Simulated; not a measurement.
A starting guess for CuI:

```
CELL_PARAMETERS angstrom
      0.00000     3.03150     3.03150
      3.03150     0.00000     3.03150
      3.03150     3.03150     0.00000
ATOMIC_POSITIONS crystal
  Cu 0.75000 0.75000 0.75000
  I  0.00000 0.00000 0.00000
```

Problem. What pressure does plane-wave PAW PBE find here?

Solution. 0.3 GPa.

Problem. Cell and atoms are relaxed under the start's symmetry. What changes?

Solution. The volume grows by 0.7 % and the energy changes by 0 meV/atom; space group F-43m. Structure at the end of this first relaxation, on a coarse k-mesh:
```
CELL_PARAMETERS angstrom
      0.00000     3.03851     3.03851
      3.03851     0.00000     3.03851
      3.03851     3.03851     0.00000
ATOMIC_POSITIONS crystal
  Cu 0.75000 0.75000 0.75000
  I  0.00000 0.00000 0.00000
```

The cell was relaxed with PBE under the symmetry of its start. No spin polarisation was allowed. Scalar-relativistic: spin–orbit coupling is off unless named, which matters more the heavier the elements.

Potentials: the earlier of the program's two PAW sets.
